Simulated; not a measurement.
**AcSb (NiAs-type structure)**

Computed with an electronic-structure code (plane waves, PAW, 600 eV cutoff): PBE, scalar-relativistic, no spin polarisation, Γ-centred 8×8×4 mesh, 0.05 eV Gaussian smearing. The datasets are the program's generated set soft_2.

```
CELL_PARAMETERS angstrom
4.73357 0.00000 0.00000
-2.36678 4.09939 0.00000
0.00000 0.00000 8.31114
ATOMIC_POSITIONS crystal
Ac 0.00000 0.00000 0.00000
Ac 0.00000 0.00000 0.50000
Sb 0.33333 0.66667 0.25000
Sb 0.66667 0.33333 0.75000
```

The start was a prototype's sites filled with these elements, not a measured cell.

The cell has space group P6_3/mmc (read at 0.01 Å). In it the stress is 0.02, 0.02, -0.04, 0.00, 0.00, 0.00 GPa and the largest force component 0.000 eV/Å. Each change below starts from this cell, without further relaxation. Stress is in GPa, positive in compression, in the order xx, yy, zz, yz, xz, xy; energies are counted from the cell above and are free energies with the smearing's entropy, which match forces and stress in a metal.

Question: What happens when atom 2 (Ac) is moved by 0.12 Å along y?

Answer: The energy changes by 11.1 meV per cell, and the force on it along the shift is -0.191 eV/Å (−F/u = 1.59 eV/Å²). Stress: 0.04, 0.06, 0.04, -0.09, 0.00, 0.00.
```tsv
atom	Fx (eV/Å)	Fy	Fz
Ac1	0.000	0.014	-0.001
Ac2	0.000	-0.191	0.006
Sb3	0.000	0.107	-0.027
Sb4	0.000	0.069	0.022
```
In a harmonic crystal the energy would rise by −½F·u = ½ × 1.59 × 0.12² eV = 11.5 meV, close to the run's value; the rest is anharmonic or numerical.

Question: One atom was moved along a Cartesian axis, and these forces appeared. Which atom, and about how far?
| atom | Fx (eV/Å) | Fy | Fz |
| --- | --- | --- | --- |
| Ac1 | 0.034 | 0.003 | -0.007 |
| Ac2 | 0.034 | 0.003 | 0.007 |
| Sb3 | -0.116 | -0.006 | 0.000 |
| Sb4 | 0.048 | 0.001 | 0.000 |

Answer: Atom 3 (Sb) is moved by 0.05 Å along x; the energy changes by 2.9 meV per cell.

Question: What stress follows from an engineering strain of 2 % in yy, atoms carried along?

Answer: -0.46, -1.46, -0.55, 0.00, 0.00, 0.00 GPa; the energy changes by 14.7 meV per cell.
```tsv
atom	Fx (eV/Å)	Fy	Fz
Ac1	0.000	0.000	0.000
Ac2	0.000	0.000	0.000
Sb3	0.000	-0.060	0.000
Sb4	0.000	0.060	0.000
```
The change of the stress over the strain gives a clamped-atom stiffness of about 74 GPa for this component, a secant value that lies under the elastic constant in tension and over it in compression, by several per cent for each per cent of strain.
In a harmonic crystal the energy would rise by V(½Cε² − σ₀ε), with σ₀ the stress of the unstrained cell, = 14.5 meV, which matches.

Question: What stress follows from an engineering strain of -1 % in xx, atoms carried along?

Answer: 0.80, 0.28, 0.26, 0.00, 0.00, 0.00 GPa; the energy changes by 4.1 meV per cell.
```tsv
atom	Fx (eV/Å)	Fy	Fz
Ac1	0.000	0.000	0.000
Ac2	0.000	0.000	0.000
Sb3	0.000	-0.036	0.000
Sb4	0.000	0.036	0.000
```
The change of the stress over the strain gives a clamped-atom stiffness of about 78 GPa for this component, a secant value that lies under the elastic constant in tension and over it in compression, by several per cent for each per cent of strain.
In a harmonic crystal the energy would rise by V(½Cε² − σ₀ε), with σ₀ the stress of the unstrained cell, = 4.1 meV, which matches.

For elements this heavy, spin–orbit coupling would shift levels and gaps; it isn't included here.

Time and hardware: 5 timed runs behind this (PBE single point; inputs of 4 atoms) needed 34 s to 1.9 min of wall time each (median 47 s), on 2 threads (processor not recorded). The program was a development build.
